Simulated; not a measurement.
Relaxed-ion elastic tensor of Ir₃W (Cu3Au type, Pm-3m) in GPa (Voigt order), the unnamed program at the PBEsol level (PAW); density 22.03 g/cm³, 14.33 Å³ per atom.

```
629  258  258  0.0  0.0  0.0
258  629  258  0.0  0.0  0.0
258  258  629  0.0  0.0  0.0
0.0  0.0  0.0  272  0.0  0.0
0.0  0.0  0.0  0.0  272  0.0
0.0  0.0  0.0  0.0  0.0  272
```

Q: Is the crystal mechanically stable?

A: Yes: the smallest eigenvalue of C is 272 GPa.

Q: Work out the Voigt, Reuss and Hill averages.

A: K_V = 381, K_R = 381, K_H = 381; G_V = 237, G_R = 229, G_H = 233 GPa.

Q: Give Young's modulus, Poisson's ratio, Pugh's ratio and the universal anisotropy index.

A: E = 9KG/(3K + G) = 581 GPa; ν = 0.25; K/G = 1.63 (brittle by the Pugh limit of 1.75); A_U = 5G_V/G_R + K_V/K_R − 6 = 0.18.

Q: Estimate the sound speeds and the Debye temperature.

A: v_l = √((K + 4G/3)/ρ) = 5610 m/s, v_t = √(G/ρ) = 3250 m/s, mean 3610 m/s; Θ = (h/k)(3n/4πV)^(1/3) v_m = 443 K.

Q: Give the Zener ratio and Young's modulus along [100], [110] and [111].

A: A = 2C44/(C11 − C12) = 1.47; 1/E = S11 − 2(S11 − S12 − S44/2)Γ with Γ = 0, 1/4, 1/3 gives 479, 602, 659 GPa.

A made-up cell: these elements were put on the sites of a structure type; neither database checked (COD, Materials Project) lists it. COD files the formula under space group No. 194. Whether it is the stable phase at ambient conditions was not checked. The cell was relaxed with PBEsol under the symmetry of its start; whether a distortion lowers the energy is not shown. The run is not spin-polarised. As this level gives no gap, shear constants depend on the k-mesh and smearing (Fermi–Dirac, 0.1 eV here). Spin–orbit coupling is left out wherever it is not named.

Potentials: the earlier of the program's two PAW sets. The files were generated under PBE; for other functionals the program regenerates the frozen cores, and for LDA and PBEsol the local potential too.
